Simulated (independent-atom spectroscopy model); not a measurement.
Electron-excited X-ray lines of LiH₄IO₂

Material: LiH₄IO₂, density 2.672 g/cm³ (from a cell in the Crystallography Open Database). Line intensities are computed for a thin foil, without absorption or detector efficiency. Only a fixed set of main lines is modelled (Kα, Kβ; from Sc Lℓ, Lη, Lα, Lβ1-4,6,15, Lγ1-3; from Gd Mα and Mβ, which are rough), and Siegbahn partners within 80 eV are merged at their weighted mean. Lines under 0.5 % are left out.

Conditions: 200 keV beam, spectrum up to 20 keV.

```csv
energy (keV),assignment,relative intensity
0.525,"O Kα1,2",100.0
3.485,I Lℓ,3.4
3.780,I Lη,1.1
3.936,"I Lα1,2",89.3
4.221,I Lβ1,40.2
4.292,"I Lβ3,4",16.5
4.371,I Lβ6,0.72
4.508,"I Lβ2,15",12.5
4.803,I Lγ1,5.7
5.065,"I Lγ2,3",3.6
```

Problem. How do the shares of the listed intensity compare with the atomic fractions?

Solution. I: 63.4 % of the intensity, 12.5 % of the atoms; O: 36.6 % of the intensity, 25.0 % of the atoms. Ionisation cross sections and fluorescence yields differ from line to line. No peak is listed for Li, H (not excited, outside the range or under the cut).
